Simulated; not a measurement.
Polymorphs of Re, each relaxed with the unnamed program at the r²SCAN level (PAW):

A: bcc (W type) (Im-3m)
a = b = c = 3.096 Å, α = β = γ = 90.00°

| atom | site | symmetry | x | y | z |
|---|---|---|---|---|---|
| Re | 2a | m-3m | 0.0000 | 0.0000 | 0.0000 |

B: P-6m2
a = b = 2.7590 Å, c = 17.8319 Å, α = β = 90.00°, γ = 120.00°

```tsv
atom	site	symmetry	x	y	z
Re	2g	3m.	0.0000	0.0000	0.3750
Re	2h	3m.	0.3333	0.6667	0.2505
Re	2g	3m.	0.0000	0.0000	0.1251
Re	1c	-6m2	0.3333	0.6667	0.0000
Re	1f	-6m2	0.6667	0.3333	0.5000
```

C: diamond (Fd-3m)
a = b = c = 5.6154 Å, α = β = γ = 90.00°

| atom | site | symmetry | x | y | z |
|---|---|---|---|---|---|
| Re | 8b | -43m | 0.5000 | 0.5000 | 0.5000 |

### Question
Order them by energy per atom at 0 K (lowest first) at the level r²SCAN.

### Answer
B (+0 meV/atom), A (+284 meV/atom), C (+1622 meV/atom)

Typed or built starts, not in the databases checked: B; C. Not the usual ambient phase: A; B; C. Unstable at this level: C. All cells were relaxed under the symmetry of their starts (and spin orders); stability against distortions was not tested throughout. Rows with no word on spin ran without spin polarisation. Scalar-relativistic: spin–orbit coupling is off unless named, which matters more the heavier the elements.

Energies hold the estimated change up to a 700 eV cutoff; steps of a few meV lie near the error of the meshes.

Potentials: the earlier of the program's two PAW sets.
